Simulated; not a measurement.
SnS2:
```
CELL_PARAMETERS angstrom
      3.66928     0.00000     0.00000
     -1.83464     3.17769     0.00000
      0.00000     0.00000     5.80754
ATOMIC_POSITIONS crystal
  Sn 0.00000 0.00000 0.00000
  S  0.33333 0.66667 0.25455
  S  0.66667 0.33333 0.74545
```

Relaxed with PBE+D3(BJ).

Give charges and volumes of the independent atoms from Bader basins, with the unnamed program at the PBE+D3(BJ) level (PAW).



```
atom  Bader charge (e)  Bader volume (Å³)
----  ----------------  -----------------
Sn1              +1.55               15.1
S2               -0.78               26.3
```

Space group P-3m1 (CdI2 type). The PBE+D3(BJ) relaxation kept the symmetry of its start; of distortions, only those at the zone centre were tested. Scalar-relativistic: spin–orbit coupling is off unless named, which matters more the heavier the elements.

Potentials: the later of the program's two PAW sets.
